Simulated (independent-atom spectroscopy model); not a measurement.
Simulated ion backscattering from a thin film (Rutherford cross sections with L'Ecuyer screening, mean atomic weights, no energy loss or resonances); ideal resolution, and atoms about as light as the ion give no peak. Conditions: 1 MeV ⁴He ions, scattering angle 150°.

Q: Which composition gives this spectrum?

```tsv
energy (keV)	relative intensity
775	49.1
828	48.4
878	100.0
```

In this model the signal per atom, relative to the largest, is 0.328 for the peak at 775, 0.484 for the peak at 828, 1.00 for the peak at 878.

A. In₂Ni₃Se₄
B. In₂Ni₃Se₂
C. In₂Ni₅Se
D. In₂Ni₂Se

A: B. Assignments: 775 Ni, 828 Se, 878 In. Intensity over signal per atom gives Ni 49.1/0.328 ≈ 150, Se 48.4/0.484 ≈ 100, In 100.0/1.00 ≈ 100, in the ratio 3 : 2 : 2.
